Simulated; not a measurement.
## AuCu3-type CmCu3

Computed with an electronic-structure code (plane waves, PAW, 420 eV cutoff): PBEsol, scalar-relativistic, collinear spin, Γ-centred 8×8×8 mesh, 0.05 eV Gaussian smearing. The datasets are the program's generated set soft_2.

```
Cm Cu
1.0
     4.04692    0.00000    0.00000
     0.00000    4.04692    0.00000
     0.00000    0.00000    4.04692
Cm Cu
1 3
Direct
  0.00000 0.00000 0.00000
  0.00000 0.50000 0.50000
  0.50000 0.50000 0.00000
  0.50000 0.00000 0.50000
```

The cell came from substitution into a structure type; no database entry of this phase was matched, which doesn't show that none exists.

Magnetic state: ferromagnetic, site spin moments Cm 6.64; Cu 0.10 μB.

Path: Γ–X–M–Γ–R–X | R–M, with Γ = (0.000, 0.000, 0.000), X = (0.000, 0.500, 0.000), M = (0.500, 0.500, 0.000), R = (0.500, 0.500, 0.500) in reciprocal vectors of the calculation's cell.

Question: Is it a metal or an insulator, and if it has a gap, where are the band edges on this path?

Answer: A metal: bands cross the Fermi level.

Bands as a text map, energy in eV from the Fermi level (dashes), each leg drawn with the same width, + spin up, o spin down, # both:
```
  3.71 |      +   o       ++              +      o   
  3.43 |   o +   +          o          o o           
  3.14 |ooo        o     o + ooo       +         +   
  2.86 | oo +             + o     o             o    
  2.57 |  ++      + o   o  o+ o       o              
  2.29 |++ o         o o +oo ++ o +     o+     o+    
  2.00 | +  o      + ooooo  +  +   ooo      ooooooooo
  1.71 |  +  o     o#   + o++  o ooooo#o    ooo      
  1.43 |   +  o   o  +o+oo+   + #o o  oooo    o+   oo
  1.14 |oooooooooooo######o#oooooooo##oo#ooo#########
  0.86 |oooo#oooooo#oooooo#oooooo##+ +##oooo + oooooo
  0.57 |####o#ooo+#      #ooo#     oo####+ ooo#o     
  0.29 | #  +++++#+o    o   # #+   + +#+++#+  +      
  0.00 |---------+o+o---+--o---o---o-o---#----oo-----
 -0.29 |  #       +#+  #  o#   #oooooooo#   o#o      
 -0.57 |            ####oo+     ++#+++++    +++######
 -0.86 |   #            ++      # +   o      +  o    
 -1.14 |                  #      #    +         +    
 -1.43 |    +                      +o+      o +  o   
 -1.71 |    o            #             o     o +     
 -2.00 |     ++++   +++++          o o+++ ++  o ++#++
 -2.29 |#######################################o#++##
 -2.57 |###########################+++######++++#####
 -2.86 |++++#ooo######o####+++++###########o###o##ooo
 -3.14 |#####+#######################################
 -3.43 |   ++#############+    +###+++######+++######
 -3.71 |   o###############o   o##+    #####     ####
 -4.00 |####+##+++++#+++#######+###oooo#++++ooooo#+++
        Γ      X      M      Γ      R      XR       M
```

Without a U the 5f levels of Cm lie too near the Fermi level, so their share of the states there, and what hangs on it, is overstated. No spin–orbit coupling, a notable omission for heavy elements. The run wasn't fully tested for a lower electronic state. Site moments are of spin, integrated over atomic spheres. Only parallel moments were tried, so the real magnetic order may be another.

Time and hardware: the run behind this (4 atoms in its input, 2 SCF iterations) took 31 s of wall time on 4 threads (processor not recorded). Launch command: `dft run input.yaml --threads 4 --pin off --max-ram 4096MiB --backend cpu --events-out ev --progress --plain --runs-dir out`. The program was a development build.
